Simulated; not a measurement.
TiSeS in space group P3m1 (No. 156; Ti on 1b, Se on 1c, S on 1a), PBE in a plane-wave PAW code, all energies at zero smearing, with the estimated change up to a 700 eV cutoff added, with one set of potentials and settings (totals compare only within such a set). Cell of 3 atoms (1 Ti, 1 Se, 1 S): -8874.477 eV.

| element | reference phase | E (eV/atom) |
|---|---|---|
| Ti | P6/mmm, 3 atoms in the cell | -2499.6739 |
| Se | P3_121, 3 atoms in the cell | -5469.0798 |
| S | Fddd, 32 atoms in the cell | -902.0599 |

Formation energy per atom, worked out: (-8874.477 − 1×(-2499.6739) − 1×(-5469.0798) − 1×(-902.0599))/3 = -1.221 eV/atom (-118 kJ per mol of atoms), at 0 K, without zero-point energy or fitted corrections.

The workflow started from a Materials Project entry (that database holds measured and hypothetical structures alike); the Crystallography Open Database copy checked does not list it. Its standing as an ambient phase is unchecked. The cell was relaxed with PBE under the symmetry of its start; its stability against distortions is not shown here. No spin polarisation was allowed. A crystal of weakly bound layers computed without a dispersion correction: the cell and the soft elastic constants depend strongly on that. The references are the lowest solids computed at this level, not always the standard phases.

Potentials: the later of the program's two PAW sets.
